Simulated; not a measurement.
AlN:
```yaml
crystal:
  lattice:
    - [0.00000, 2.03530, 2.03530]
    - [2.03530, 0.00000, 2.03530]
    - [2.03530, 2.03530, 0.00000]
  atoms:
    - { symbol: Al, position: [0.00000, 0.00000, 0.00000] }
    - { symbol: N, position: [0.50000, 0.50000, 0.50000] }
```

Relaxed with PBE. Special points in fractions of this cell's reciprocal vectors: Γ (0.000, 0.000, 0.000); X (0.500, 0.000, 0.500); U (0.625, 0.250, 0.625); K (0.375, 0.375, 0.750); L (0.500, 0.500, 0.500); W (0.500, 0.250, 0.750).

Question: List the band energies nearest the valence-band maximum at these points for PBE in a plane-wave PAW code.

Answer: In eV from the valence-band maximum; about four levels below and three above (degenerate sets whole), none deeper than 8.9 eV; … stands for higher levels left out; points with the same levels are listed once.

| k | below | above |
|---|---|---|
| Γ | 0.00 0.00 0.00 | 5.38 … |
| X | -7.24 -2.74 -2.74 | 4.44 5.32 13.81 |
| U | -6.39 -5.36 -2.25 | 5.74 9.13 12.60 |
| L | -8.17 -1.05 -1.05 | 6.02 10.86 10.86 |
| W | -5.58 -5.58 -3.85 | 7.90 10.59 10.59 |

Space group Fm-3m (rock salt). This is a known high-pressure phase of the composition, computed here at zero pressure and temperature. Symmetry was held in the PBE relaxation; its stability against distortions is not shown here.

Potentials: the later of the program's two PAW sets.
